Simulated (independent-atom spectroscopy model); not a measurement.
Monte Carlo simulation with 6000 electron tracks, free-atom Dirac elastic cross sections and the Joy-Luo stopping power; no straggling, secondaries or channelling. Densities come from database cells, mostly DFT-relaxed, and some compounds are hypothetical. Beam energy 15 keV, normal incidence.

**Question.** Order these materials by backscatter coefficient, smallest first.
A. Ca₃Mn₃N₅ (4.045 g/cm³)
B. CaPH₄O₆ (2.21 g/cm³)
C. KNbCu₂Se₄ (4.694 g/cm³)
D. InBi₂S₄Br (6.016 g/cm³)

**Answer.** B (0.12), A (0.21), C (0.33), D (0.40).

Cost: 4 timed runs behind this (inputs of 8 to 24 atoms) needed 0.62 to 2.9 s of wall time each, on one thread of Intel Xeon at 2.6 GHz (Ice Lake). The hosts were shared with other jobs, which can slow a run.
